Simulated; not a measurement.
According to plane-wave PAW PBE, BaTiO3 in the hexagonal phase (P6_3/mmc; Ba on 2d, Ti on 2a, O on 6h) relaxes to a = 5.830 Å, c = 5.093 Å. Ba has 12 nearest neighbours from 2.92 Å (anticuboctahedral); Ti has 6 nearest neighbours from 1.98 Å (octahedral). Against the elements it lies at -2.94 eV/atom, with no fitted shifts.

The Kohn–Sham gap is 1.72 eV (direct). The valence maximum lies at Γ and the conduction minimum at Γ. Electrons at the band edge weigh 0.56, 1.3, 1.3 mₑ (principal values). The hole mass is 3.0 along z (mₑ).

An equation-of-state fit gives a bulk modulus of 75.3 GPa.

The cell is a constructed one: a structure type filled with these elements; the Crystallography Open Database files this formula in space group No. 194, but the cells were not matched. It is not the phase usual at ambient conditions (space group No. 99). The cell was relaxed with PBE under the symmetry of its start; whether a distortion lowers the energy is not shown. No spin polarisation was allowed. The references are the lowest solids computed at this level, not always the standard phases (solids in place of the gases). Scalar-relativistic: spin–orbit coupling is off unless named, which matters more the heavier the elements.

Potentials: the later of the program's two PAW sets.
